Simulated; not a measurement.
AlB2 (space group P6/mmm)

```
AlB2
1.0
    2.99796     0.00000     0.00000
   -1.49898     2.59631     0.00000
    0.00000     0.00000     3.26396
Al B
1 2
Direct
  0.00000   0.00000   0.00000
  0.66667   0.33333   0.50000
  0.33333   0.66667   0.50000
```

E(V) scan at fixed shape, V₀ the volume above. Symmetry pins the atoms to their sites.

Level of theory: PBEsol (plane waves to 420 eV, PAW, scalar-relativistic). k mesh 18×18×14 (Γ-centred), Fermi-Dirac smearing 0.05 eV. Energies are smeared free energies. With the shape held, the modulus is that of even scaling; a crystal free to change shape is softer. AlB2 was relaxed with its symmetry unable to fall. ΔE is measured from the relaxed starting cell. The last digit holds for this mesh only.

```
V (Å³/atom)  ΔE (meV/atom)
-----------  -------------
7.960                 20.6
8.087                 11.3
8.214                  4.9
8.341                  1.2
8.468                  0.0
8.596                  1.1
8.723                  4.4
8.850                  9.8
8.977                 16.9
```

Q: What bulk modulus at fixed cell shape B₀ follows from a third-order Birch-Murnaghan fit?

A: 196 GPa.

Q: What is the fitted pressure derivative B₀′?

A: 3.8.

(Under strain, the slope of the energy per volume gives the stress and its curvature an elastic modulus.)
